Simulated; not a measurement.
Consider the following.

NiH:
```cif
data_HNi
_chemical_formula_sum 'Ni1 H1'
_space_group_name_H-M_alt 'P 1'
_space_group_IT_number 1
_cell_length_a 2.60208
_cell_length_b 2.60208
_cell_length_c 2.60208
_cell_angle_alpha 60.000
_cell_angle_beta 60.000
_cell_angle_gamma 60.000
loop_
_space_group_symop_operation_xyz
  'x, y, z'
loop_
_atom_site_label
_atom_site_type_symbol
_atom_site_fract_x
_atom_site_fract_y
_atom_site_fract_z
_atom_site_occupancy
Ni1 Ni 0.00000 0.00000 0.00000 1
H1 H 0.50000 0.50000 0.50000 1
```

This is the r²SCAN-relaxed structure.

Problem. All from r²SCAN in a plane-wave PAW code, unless another level is named. Estimate the electronic character.

Solution. metallic (no gap).

Problem. What about the density of states at the Fermi level?

Solution. 0.37 states/eV per atom (mean over ±0.08 eV).

Problem. Predict the formation energy from the elements (no fitted shifts).

Solution. -0.010 eV/atom.

Space group Fm-3m (rock salt). The first step of the workflow began from a Materials Project structure, measured or hypothetical; the Crystallography Open Database copy checked does not list it. Whether it is the stable phase at ambient conditions was not checked. Symmetry was held in the r²SCAN relaxation; its stability against distortions is not shown here. No spin polarisation was allowed. The references are the lowest solids computed at this level, not always the standard phases (solids in place of the gases).

Potentials: the later of the program's two PAW sets.
